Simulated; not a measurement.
Data:

TiTe2:
```cif
data_Te2Ti
_chemical_formula_sum 'Ti1 Te2'
_space_group_name_H-M_alt 'P-3m1'
_space_group_IT_number 164
_space_group_name_Hall '-P 3 2"'
_cell_length_a 3.77080
_cell_length_b 3.77080
_cell_length_c 6.88951
_cell_angle_alpha 90.000
_cell_angle_beta 90.000
_cell_angle_gamma 120.000
loop_
_atom_site_label
_atom_site_type_symbol
_atom_site_symmetry_multiplicity
_atom_site_Wyckoff_symbol
_atom_site_fract_x
_atom_site_fract_y
_atom_site_fract_z
_atom_site_occupancy
Ti1 Ti 1 a 0.00000 0.00000 0.00000 1
Te1 Te 2 d 0.33333 0.66667 0.25099 1
```

This is the PBE-relaxed structure.

Task: All from PBE (plane waves, PAW), unless another level is named. Give the electronic character.

Result: metallic (no gap).

Task: What about the formation energy from the elements (no fitted shifts)?

Result: -0.70 eV/atom.

Task: Next, the density of states at the Fermi level?

Result: 0.51 states/eV per atom (mean over ±0.08 eV).

The PBE relaxation kept the symmetry of its start. No spin polarisation was allowed. A crystal of weakly bound layers computed without a dispersion correction: the cell and the soft elastic constants depend strongly on that. The references are the lowest solids computed at this level, not always the standard phases. Spin–orbit coupling is left out wherever it is not named.

Potentials: the earlier of the program's two PAW sets.
